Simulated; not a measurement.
An input for a plane-wave PAW code:

```yaml
crystal:
  lattice:
    - [0.0, 3.2750834623, 3.2750834623]
    - [3.2750834623, 0.0, 3.2750834623]
    - [3.2750834623, 3.2750834623, 0.0]
  atoms:
    - { symbol: Cm, position: [0.0, 0.0, 0.0], spin: 7.0 }
    - { symbol: P, position: [0.25, 0.25, 0.25] }
basis:
  ecutwfc: 420
  ecutrho_ratio: 4
kpoints:
  mp_grid: { grid: [10, 10, 10] }
hamiltonian:
  xc: pbe
scf:
  occupations: { method: gaussian, width: 0.05 }
output:
  forces: true
  stress: true
  eigenvalues: true
  populations: true
magnetization:
  spin_polarized: true
```

This is a trial structure: such lanthanide and actinide compounds mostly take the rock-salt structure.

What will the run give?

Pressure -3.3 GPa, gap on the mesh 0.96 eV, site spin moments Cm 6.68 μB (PBE, scalar-relativistic).

The output:

```
Pseudopotentials: kind: paw
Pseudopotential: Cm, paw, valence charge 18, recommended cutoff 420 eV (normal), Cm.paw
Pseudopotential: P, paw, valence charge 5, recommended cutoff 420 eV (normal), P.paw
Crystal: 2 atoms, lattice volume = 70.258 Å³
Basis set: ecut = 420 eV, 1363 PW (Γ), exchange–correlation on 64×64×64 points (8 copies of the dense FFT grid, shifted against one another)
Bands: 19, of which v1, the nominal top of the filled ones, is band 12 counted from 1 (11 counted from 0)
Symmetry: 24 space group operations
Space group: F-43m (ITA 216), of the structure as read, at distance tolerance 4.1e-5 Å
Magnetic group: BNS 216.74 (UNI 1576), of the structure as read, at distance tolerance 4.1e-5 Å
k-points: 47 of 1000 (time reversal used)
Initial density: superposition of atomic densities (chi_scale 0.1, normalization cell, long waves kept (reshape's long-wave potential 0.00 eV rms))
Starting moments: Σ|m| = 7 μB on 1 of 2 sites
Initial wavefunctions: pseudopotential atomic-orbital guess
Functional: x = pbe(κ = 0.804, μ = 0.21951), c = pbe(β = 0.06672)
```

SCF trace (energy estimate counted from the last row):
| iteration | ΔE (eV) | density residual (eV) | M (μB) |
| --- | --- | --- | --- |
| 1 | -0.343 | 1.47e0 | 7.000 |
| 2 | -0.010 | 2.71e-1 | 7.000 |
| 3 | 0.008 | 3.55e-2 | 7.000 |
| 4 | 1.7e-03 | 3.91e-3 | 7.000 |
| 5 | 2.3e-04 | 8.20e-5 | 7.000 |
| 6 | 3.1e-05 | 8.35e-6 | 7.000 |
| 7 | 2.0e-06 | 6.73e-7 | 7.000 |
| 8 | 0.000 | 1.51e-8 | 7.000 |
| 9 | 0.000 | 1.56e-9 | 7.000 |

```
SCF 1 converged in 9 iterations: F = -16951.771986 eV  dr2 = 1.56e-9
SCF converged after 9 iterations
Magnetization: 7.0000 μB (15.0000 up, 8.0000 down)
Absolute magnetization: 7.1179 μB (∫|ρ↑−ρ↓|, with the PAW one-centre terms)
Per-site moments (μB) at R_I (Å): [(6.68111, 1.16998), (-0.04649, 1.16998)]
Free energy (F): -16951.771986 eV
E sigma→0 (E₀):  -16951.771986 eV
Fermi energy:    7.141386 eV
--- Forces (eV/Å), atoms counted from 1 ---
  atom   1  Cm     0.00000000     0.00000000     0.00000000
  atom   2  P      0.00000000     0.00000000     0.00000000
--- Stress (GPa, compression-positive) ---
       -3.300750       0.000000       0.000000
        0.000000      -3.300750       0.000000
        0.000000       0.000000      -3.300750
  P = ⅓ Tr σ = -3.3008 GPa (-33.008 kbar)
--- Löwdin populations: 2 sites ---
  site symbol       q [e]    m [muB]
     0     Cm     17.4925     7.0760
     1      P      5.4644    -0.0853
```

Semilocal functionals without a U place occupied f levels too high and empty ones too low, so gaps that touch them come out too small. Scalar-relativistic only: spin–orbit splittings of the heavy atoms' levels are missing. Site moments are of spin, integrated over atomic spheres. Only parallel moments were tried, so the real magnetic order may be another.

A run of the PBE single point behind this (2 atoms in its input) took 9.4 s (wall time) on 2 threads (processor not recorded). The program was a development build.
